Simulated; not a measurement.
Mg2TeSe:
```yaml
crystal:
  lattice:
    - [2.18493, 1.26147, 7.15843]
    - [-2.18493, 1.26147, 7.15843]
    - [0.00000, -2.52294, 7.15843]
  atoms:
    - { symbol: Mg, position: [0.00619, 0.00619, 0.00619] }
    - { symbol: Mg, position: [0.49347, 0.49347, 0.49347] }
    - { symbol: Te, position: [0.87659, 0.87659, 0.87659] }
    - { symbol: Se, position: [0.37376, 0.37376, 0.37376] }
```

x, y and z are the axes in which the lattice vectors are written.

### Question
Give the high-frequency dielectric tensor and the Born effective charge tensors of the independent atoms from DFPT, PBEsol in a plane-wave PAW code.

### Answer

ε∞:
```
5.28  0.00  0.00
0.00  5.28  0.00
0.00  0.00  5.27
```
Z* of atom 1 (Mg), rows: field, columns: displacement, in e:
```
1.96  0.00  0.00
0.00  1.96  0.00
0.00  0.00  2.02
```
Z* of atom 2 (Mg), rows: field, columns: displacement, in e:
```
1.84  0.00  0.00
0.00  1.84  0.00
0.00  0.00  1.83
```
Z* of atom 3 (Te), rows: field, columns: displacement, in e:
```
-1.81   0.00   0.00
 0.00  -1.81   0.00
 0.00   0.00  -1.86
```
Z* of atom 4 (Se), rows: field, columns: displacement, in e:
```
-1.99   0.00   0.00
 0.00  -1.99   0.00
 0.00   0.00  -2.00
```

Space group R3m. The workflow started from a Materials Project entry (that database holds measured and hypothetical structures alike); the Crystallography Open Database copy checked does not list it. Whether it is the stable phase at ambient conditions was not checked. The PBEsol relaxation kept the symmetry of its start; its stability against distortions is not shown here. Spin–orbit coupling is left out wherever it is not named.

Potentials: the later of the program's two PAW sets.
